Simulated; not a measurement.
Na2O (anti-fluorite, Fm-3m), a = 5.5226 Å, b = 5.5226 Å, c = 5.5226 Å, α = 90.00°, β = 90.00°, γ = 90.00°; the cell used has 3 atoms.

Relaxed with PBEsol.

Problem. Which orbitals make up the states near the band edges at the PBEsol level (PAW)?

Solution. Top 1 eV of the valence band: O 2p 94 %. Bottom 1 eV of the conduction band: Na 3s 62 %, O 2s 17 %, O 2p 15 %. Projections are on Löwdin-orthogonalised atomic valence shells; empty p or d shells of many metals are not among them.

Problem. Tabulate the density of states.

Solution. States/eV per cell of 3 atoms, in 0.25 eV bins, energy from the valence-band maximum.

```
E (eV)  total  O 2p  Na 3s  O 2s
------  -----  ----  -----  ----
-7.85    0.00  0.00   0.00  0.00
-7.60    0.00  0.00   0.00  0.00
-7.35    0.00  0.00   0.00  0.00
-7.10    0.00  0.00   0.00  0.00
-6.85    0.00  0.00   0.00  0.00
-6.60    0.00  0.00   0.00  0.00
-6.35    0.00  0.00   0.00  0.00
-6.10    0.00  0.00   0.00  0.00
-5.85    0.00  0.00   0.00  0.00
-5.60    0.00  0.00   0.00  0.00
-5.35    0.00  0.00   0.00  0.00
-5.10    0.00  0.00   0.00  0.00
-4.85    0.00  0.00   0.00  0.00
-4.60    0.00  0.00   0.00  0.00
-4.35    0.00  0.00   0.00  0.00
-4.10    0.00  0.00   0.00  0.00
-3.85    0.00  0.00   0.00  0.00
-3.60    0.00  0.00   0.00  0.00
-3.35    0.00  0.00   0.00  0.00
-3.10    0.00  0.00   0.00  0.00
-2.85    0.00  0.00   0.00  0.00
-2.60    0.00  0.00   0.00  0.00
-2.35    0.00  0.00   0.00  0.00
-2.10    0.00  0.00   0.00  0.00
-1.85    0.00  0.00   0.00  0.00
-1.60    0.00  0.00   0.00  0.00
-1.35    1.10  0.82   0.26  0.01
-1.10    5.29  4.10   1.03  0.05
-0.85    1.31  1.04   0.21  0.02
-0.60    2.17  1.93   0.19  0.01
-0.35    4.66  4.38   0.14  0.00
-0.10    9.47  9.16   0.03  0.00
0.15     0.00  0.00   0.00  0.00
0.40     0.00  0.00   0.00  0.00
0.65     0.00  0.00   0.00  0.00
0.90     0.00  0.00   0.00  0.00
1.15     0.00  0.00   0.00  0.00
1.40     0.00  0.00   0.00  0.00
1.65     0.00  0.00   0.00  0.00
1.90     0.00  0.00   0.00  0.00
2.15     0.02  0.00   0.01  0.00
2.40     0.05  0.01   0.03  0.01
2.65     0.07  0.01   0.04  0.01
2.90     0.10  0.02   0.06  0.02
3.15     0.13  0.03   0.08  0.02
3.40     0.17  0.04   0.10  0.02
3.65     0.21  0.05   0.12  0.03
3.90     0.26  0.06   0.15  0.03
4.15     0.32  0.07   0.19  0.03
4.40     0.40  0.09   0.24  0.04
4.65     0.69  0.12   0.35  0.04
4.90     1.02  0.14   0.44  0.04
5.15     1.16  0.15   0.48  0.03
5.40     1.53  0.19   0.56  0.03
5.65     1.41  0.20   0.61  0.02
5.90     0.45  0.09   0.26  0.01
6.15     0.02  0.01   0.01  0.00
6.40     0.00  0.00   0.00  0.00
6.65     0.00  0.00   0.00  0.00
```

The cell was relaxed with PBEsol under the symmetry of its start; of distortions, only those at the zone centre were tested.

Potentials: the later of the program's two PAW sets.
